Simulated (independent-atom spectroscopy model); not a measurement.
# Tb₂Fe₁₇C₃: electron backscattering and penetration

Material: Tb₂Fe₁₇C₃, density 8.022 g/cm³ (from a DFT-relaxed cell). Monte Carlo simulation with 6000 electron tracks, free-atom Dirac elastic cross sections and the Joy-Luo stopping power; no straggling, secondaries or channelling.

Beam tilt 0° from the normal.

| beam (keV) | backscatter coefficient | mean exit energy / beam energy | depth holding 99 % of tracks (nm) | median deposition depth (nm) | radius holding 90 % of exits (nm) |
| --- | --- | --- | --- | --- | --- |
| 5 | 0.32 | 0.69 | 120 | 38 | 64 |
| 30 | 0.31 | 0.70 | 2200 | 700 | 1300 |
| 50 | 0.32 | 0.70 | 5200 | 1700 | 3000 |

Run: 2.9 s of CPU time on 1 thread of Intel(R) Xeon(R) Processor @ 2.60GHz (shared host), peak memory 0.87 GiB.
